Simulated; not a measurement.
CuCl (zinc blende, F-43m) under volume change, plane-wave PAW HSE06, scaled uniformly.

| V (Å³/atom) | E − E(relaxed) (meV/atom) | P (GPa) | gap on the k-mesh (eV) |
|---|---|---|---|
| 18.396 | 28.4 | 5.50 | 2.47 |
| 19.002 | 11.8 | 3.32 | 2.42 |
| 19.608 | 2.8 | 1.51 | 2.38 |
| 20.215 | 0.0 | -0.01 | 2.35 |
| 20.821 | 2.4 | -1.26 | 2.32 |
| 21.428 | 9.2 | -2.31 | 2.29 |
| 22.034 | 19.7 | -3.18 | 2.27 |

Task: What does a third-order Birch–Murnaghan fit give for V₀, B₀ and B′?

Result: V₀ = 20.21 Å³/atom, B₀ = 45.9 GPa, B′ = 5.1.

Task: How does the gap respond to pressure near equilibrium?

Result: dE_g/d ln V ≈ -1.1 eV, so dE_g/dP = −(dE_g/d ln V)/B₀ ≈ 24 meV/GPa (for the gap sampled on this mesh).

The HSE06 relaxation kept the symmetry of its start. The run is not spin-polarised.

Potentials: the later of the program's two PAW sets.
